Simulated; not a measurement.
Task: Each is relaxed and computed with r²SCAN in a plane-wave PAW code. Which is the only one with a gap?
A) Nb3As, P4_2/n (Nb on 8g, Nb on 8g, Nb on 8g, As on 8g)
B) LuNi2Ge2, I4/mmm (Lu on 2a, Ni on 4d, Ge on 4e)
C) Li4Nb6NiO18, P3 (Pearson symbol hP29)
D) NbP, CsCl type

Result: C, Li4Nb6NiO18, P3 (Pearson symbol hP29). Li4Nb6NiO18: gap 2.65 eV; Nb3As: metal; LuNi2Ge2: metal; NbP: metal. Spin orders computed, not proven ground states: Li4Nb6NiO18, P3 (Pearson symbol hP29) ferromagnetic. Constructed cells (a structure type filled with these elements, in neither database checked): NbP, CsCl type. Typed or built starts, not in the databases checked: Li4Nb6NiO18, P3 (Pearson symbol hP29). Standing as an ambient phase not checked: Nb3As, P4_2/n (Nb on 8g, Nb on 8g, Nb on 8g, As on 8g); LuNi2Ge2, I4/mmm (Lu on 2a, Ni on 4d, Ge on 4e). All cells were relaxed under the symmetry of their starts (and spin orders); stability against distortions was not tested throughout. Rows with no word on spin ran without spin polarisation. No Hubbard U is applied. Spin–orbit coupling is left out wherever it is not named.

Potentials: the later of the program's two PAW sets.
